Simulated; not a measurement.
EuZn (CsCl type, Pm-3m) at seven volumes, r²SCAN (plane waves, PAW), shape and atoms relaxed at each. One row is withheld.

```tsv
V (Å³/atom)	P (GPa)
23.509	?
24.284	2.58
25.059	1.18
25.834	0.00
26.609	-1.00
27.384	-1.86
28.159	-2.58
```

Fit the shown pressures and predict the withheld one.

P = (3/2)B₀(x^(7/2) − x^(5/2))[1 + (3/4)(B′ − 4)(x − 1)] with x = (V₀/V)^(2/3). Least squares on the six rows gives V₀ = 25.834 Å³/atom, B₀ = 36.3 GPa, B′ = 4.47. At V = 23.509, x = 1.0649 and P = 4.23 GPa. The run itself gave 4.22 GPa.

The first step of the workflow began from a Materials Project structure, measured or hypothetical; the Crystallography Open Database files this formula in space group No. 221, but the cells were not matched. Its standing as an ambient phase is unchecked. The r²SCAN relaxation kept the symmetry of its start, as lowered by the spin order; whether a distortion lowers the energy is not shown. Spin order of the final state: antiferromagnetic, chosen from 3 collinear starts compared on coarse meshes (ties went to the first, and starts can fall back to one state), not a proven ground state. The 4f shell is in the valence, and the state reached may lie above the lowest one. Other orbital occupations within this spin state were not tried. No Hubbard U is applied. Spin–orbit coupling is left out wherever it is not named.

Potentials: the later of the program's two PAW sets.
